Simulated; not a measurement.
ScRu:
```
ScRu
1.0
    3.21063     0.00000     0.00000
    0.00000     3.21063     0.00000
    0.00000     0.00000     3.21063
Sc Ru
1 1
Direct
  0.50000   0.50000   0.50000
  0.00000   0.00000   0.00000
```

Relaxed with PBE. Special points in fractions of this cell's reciprocal vectors: Γ (0.000, 0.000, 0.000); X (0.000, 0.500, 0.000); M (0.500, 0.500, 0.000); R (0.500, 0.500, 0.500).

Question: List the band energies nearest the Fermi level at these points for plane-wave PAW PBE.

Answer: In eV from the Fermi level; about four levels below and three above (degenerate sets whole), none deeper than 8.9 eV; … stands for higher levels left out; points with the same levels are listed once.

```
k                          below                above
-  -----------------------------  -------------------
Γ  -3.36 -3.36 -0.33 -0.33 -0.33          3.12 3.12 …
X        -2.13 -1.86 -0.68 -0.68       0.27 1.00 2.27
M        -3.39 -3.34 -1.66 -1.66  1.14 1.99 2.08 2.08
R              -2.05 -2.05 -2.05       0.06 0.06 0.06
```

Space group Pm-3m (CsCl type). The first step of the workflow began from a Materials Project structure, measured or hypothetical; the Crystallography Open Database files this formula in space group No. 221, but the cells were not matched. Its standing as an ambient phase is unchecked. The cell was relaxed with PBE under the symmetry of its start; whether a distortion lowers the energy is not shown. No spin polarisation was allowed. Spin–orbit coupling is left out wherever it is not named.

Potentials: the later of the program's two PAW sets.
